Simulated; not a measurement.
Consider the following.

TiSe2:
```yaml
crystal:
  lattice:
    - [3.55971, 0.00000, 0.00000]
    - [-1.77985, 3.08280, 0.00000]
    - [0.00000, 0.00000, 6.31702]
  atoms:
    - { symbol: Ti, position: [0.00000, 0.00000, 0.00000] }
    - { symbol: Se, position: [0.33333, 0.66667, 0.24035] }
    - { symbol: Se, position: [0.66667, 0.33333, 0.75965] }
```

This is the r²SCAN-relaxed structure.

**Question.** All from DFT-r²SCAN with PAW potentials, unless another level is named. Give the electronic character.

**Answer.** metallic (no gap).

**Question.** Give the formation energy from the elements (no fitted shifts).

**Answer.** -1.30 eV/atom.

**Question.** Next, the density of states at the Fermi level?

**Answer.** 0.12 states/eV per atom (mean over ±0.08 eV).

Space group P-3m1 (CdI2 type). The r²SCAN relaxation kept the symmetry of its start. The run is not spin-polarised. A crystal of weakly bound layers computed without a dispersion correction: the cell and the soft elastic constants depend strongly on that. The references are the lowest solids computed at this level, not always the standard phases. Spin–orbit coupling is left out wherever it is not named.

Potentials: the earlier of the program's two PAW sets.
